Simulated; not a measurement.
Starting cell, CaTiO₃ (cubic perovskite):

```yaml
crystal:
  lattice:
    - [7.60875, 0.00000, 0.00000]
    - [3.80438, 3.80438, 0.00000]
    - [0.00000, 0.00000, 3.80438]
  atoms:
    - { symbol: Ca, position: [0.00000, 0.00000, 0.00000] }
    - { symbol: Ca, position: [0.50000, 0.00000, 0.00000] }
    - { symbol: Ti, position: [0.00000, 0.50000, 0.50000] }
    - { symbol: Ti, position: [0.50000, 0.50000, 0.50000] }
    - { symbol: O, position: [0.75000, 0.50000, 0.50000] }
    - { symbol: O, position: [0.25000, 0.50000, 0.50000] }
    - { symbol: O, position: [0.00000, 0.50000, 0.00000] }
    - { symbol: O, position: [0.50000, 0.50000, 0.00000] }
    - { symbol: O, position: [0.25000, 0.00000, 0.50000] }
    - { symbol: O, position: [0.75000, 0.00000, 0.50000] }
```

A phonon eigenvector at M = (0.5, 0.5, 0.0) is frozen into this cell: atom i moves by Q times the vector below, so Q is the largest atomic displacement, in Å. The cell is held. (q is in reciprocal vectors of the primitive cell; the cell shown is doubled to hold the pattern.)

```tsv
atom	x	y	z
O5	0.000	1.000	0.000
O6	0.000	-1.000	0.000
O9	-1.000	0.000	0.000
O10	1.000	0.000	0.000
```

Atoms not listed stay in place.

All values below come from LDA (plane waves to 420 eV, PAW, scalar-relativistic). k mesh 9×9×9 (Γ-centred), Fermi-Dirac smearing 0.05 eV. CaTiO3 is run without spin polarisation. CaTiO3 was relaxed with its symmetry unable to fall. The PAW data are the program's earlier set. This is a high-temperature form of CaTiO3.

| Q (Å) | −dE/dQ from forces (eV/Å) |
|---|---|
| -0.660 | 7.057 |
| -0.550 | 2.904 |
| -0.440 | 0.198 |
| -0.330 | -1.243 |
| -0.220 | -1.582 |
| -0.110 | -1.044 |
| 0.000 | 0.000 |
| 0.110 | 1.044 |
| 0.220 | 1.582 |
| 0.330 | 1.243 |
| 0.440 | -0.198 |
| 0.550 | -2.904 |
| 0.660 | -7.057 |

**Question.** What harmonic wavenumber does the curvature at Q = 0 give?

**Answer.** 209i cm⁻¹. E″ = -10.26 eV/Å², M = Σ mᵢ|uᵢ|² = 64.0 u, ν̃ = 521.5·√(|E″|/M), imaginary since E″ < 0.

(A displaced cell: forces are minus the slopes of the energy, force constants its curvatures, and phonons follow from these.)
